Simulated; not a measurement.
BeTe:
```
BeTe
1.0
    3.80127     0.00000     0.00000
   -1.90064     3.29200     0.00000
    0.00000     0.00000     5.97750
Be Te
2 2
Direct
  0.00000   0.00000   0.00000
  0.00000   0.00000   0.50000
  0.33333   0.66667   0.25000
  0.66667   0.33333   0.75000
```

Relaxed with PBEsol. Special points in fractions of this cell's reciprocal vectors: Γ (0.000, 0.000, 0.000); M (0.500, 0.000, 0.000); K (0.333, 0.333, 0.000); A (0.000, 0.000, 0.500); L (0.500, 0.000, 0.500); H (0.333, 0.333, 0.500).

Task: List the band energies nearest the Fermi level at these points for the unnamed program at the PBEsol level (PAW).

Result: In eV from the Fermi level; about four levels below and three above (degenerate sets whole), none deeper than 8.9 eV; points with the same levels are listed once.

```json
[
 {"k": "Γ", "below": "-0.72 -0.72 -0.48 -0.48", "above": "0.42 2.32 2.58"},
 {"k": "M", "below": "-4.55 -3.30 -2.92 -0.25", "above": "1.58 2.31 2.31"},
 {"k": "K", "below": "-3.98 -3.98 -3.46 -3.46 -0.68", "above": "6.02 6.42 6.53 6.53"},
 {"k": "A", "below": "-0.51 -0.51 -0.51 -0.51", "above": "2.70 2.70 3.43 3.43 3.43 3.43"},
 {"k": "L", "below": "-2.29 -2.29 -2.00 -2.00", "above": "1.38 1.38 3.10 3.10"},
 {"k": "H", "below": "-5.55 -5.55 -0.32 -0.32", "above": "2.23 2.23 2.66 2.66"}
]
```

Space group P6_3/mmc (NiAs type). This is a known high-pressure phase of the composition, computed here at zero pressure and temperature. The cell was relaxed with PBEsol under the symmetry of its start. At this level the phase is dynamically unstable (imaginary phonons). Scalar-relativistic: spin–orbit coupling is off unless named, which matters more the heavier the elements.

Potentials: the earlier of the program's two PAW sets. The files were generated under PBE; for other functionals the program regenerates the frozen cores, and for LDA and PBEsol the local potential too.
